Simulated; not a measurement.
Values for one crystal, relaxed and computed with plane-wave PAW PBEsol; other levels are named.

| Item | Value |
|---|---|
| Volume per atom | 13.42 Å³ |
| Electronic character | metallic (no gap) |
| Zone-centre stability | unstable, softest mode 154i cm⁻¹ |
| Density of states at the Fermi level | 0.56 states/eV per atom (mean over ±0.08 eV) |
| Pressure derivative B′ | 5.0 |
| Gap with spin–orbit coupling | none (metallic) |
| Bulk modulus (Birch–Murnaghan fit) | 140 GPa |

### Question
Which of these materials gives this?
(A) VO2, I4/mmm (V on 8i, O on 8j, O on 8h)
(B) NbAs, I4_1md (Nb on 4a, As on 4a)
(C) CaNbO2F, P4/mmm (Ca on 1d, Nb on 1a, O on 2f, F on 1b)
(D) BeGe2O, R3m (Be on 3a, O on 3a, Ge on 3a, Ge on 3a)

### Answer
C, CaNbO2F, P4/mmm (Ca on 1d, Nb on 1a, O on 2f, F on 1b)

The start of the workflow was typed in or built on a structure type; neither database checked (COD, Materials Project) lists it. Whether it is the stable phase at ambient conditions was not checked. Symmetry was held in the PBEsol relaxation. The workflow began spin-polarised and lost its moments. The cell computed holds one magnetic atom, so no antiferromagnetic order was within reach. As this level gives no gap, phonon frequencies hold no LO–TO term and depend on the k-mesh and smearing (Fermi–Dirac, 0.1 eV here). Scalar-relativistic: spin–orbit coupling is off unless named, which matters more the heavier the elements.

Potentials: the earlier of the program's two PAW sets. The files were generated under PBE; for other functionals the program regenerates the frozen cores, and for LDA and PBEsol the local potential too.
